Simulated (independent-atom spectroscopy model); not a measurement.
# Ion backscattering of EuHfS₃

Material: EuHfS₃, density 6.286 g/cm³ (from a DFT-relaxed cell). Calculated for a thin film: kinematic factor at the mean atomic weight, Rutherford cross section in the laboratory frame with L'Ecuyer screening, area = atoms × cross section. Energy loss, isotope splitting and nuclear resonances are left out, resolution is ideal, and atoms about as light as the ion give no peak.

Input settings:

```yaml
task: "rbs"
elements: ["Eu", "Hf", "S"]
counts: [1, 1, 3]
density: 6.286   # g/cm^3
ion: "He"
ion_energy: 1.0   # MeV
scattering_angle: 170   # deg
```

Conditions: 1 MeV ⁴He ions, scattering angle 170°.

```
energy (keV)  assignment  relative intensity  kinematic factor  cross section (b/sr)
         608           S                14.8            0.6076                  1.30
         901          Eu                76.9            0.9007                  20.3
         915          Hf               100.0            0.9148                  26.4
```
